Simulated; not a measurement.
A distorted cell of Zr3Si2 (space group P4/mbm):

```xyz
10
Lattice="7.1762 0.0000 0.0000 0.0000 7.1762 0.0000 0.0000 0.0000 3.7111" Properties=species:S:1:pos:R:3 pbc="T T T"
Zr     1.2469     4.8350     1.8556
Zr     5.9293     2.3412     1.8556
Zr     2.3412     1.2469     1.8556
Zr     4.8350     5.9293     1.8556
Zr     0.0000     0.0000     0.0000
Zr     3.5881     3.5881     0.0000
Si     4.4694     0.8814     0.0000
Si     2.7067     6.2948     0.0000
Si     6.2948     4.4694     0.0000
Si     0.8814     2.7067     0.0000
```

These are PBEsol (plane waves to 420 eV, PAW, scalar-relativistic) values and carry that method's errors. k mesh 7×7×13 (Γ-centred), Fermi-Dirac smearing 0.05 eV. Energies are smeared free energies. Stress and pressure are positive under compression. This structure of Zr3Si2 comes from the Materials Project and wasn't matched to a measured cell, so whether it has been observed is unchecked. Zr3Si2 is run without spin polarisation. Zr3Si2 was relaxed with its symmetry unable to fall.

**Question.** What is the stress tensor (GPa)?

**Answer.** 
```
   -6.6      0.0      0.0
    0.0     -6.6      0.0
    0.0      0.0     -5.8
```
The pressure, a third of the trace, is -6.3 GPa.

**Question.** It is the relaxed cell scaled evenly to V/V₀ = 1.050, atoms relaxed where free. What is its energy relative to the relaxed cell?

**Answer.** 19 meV/atom.

(Under strain, the slope of the energy per volume gives the stress and its curvature an elastic modulus.)
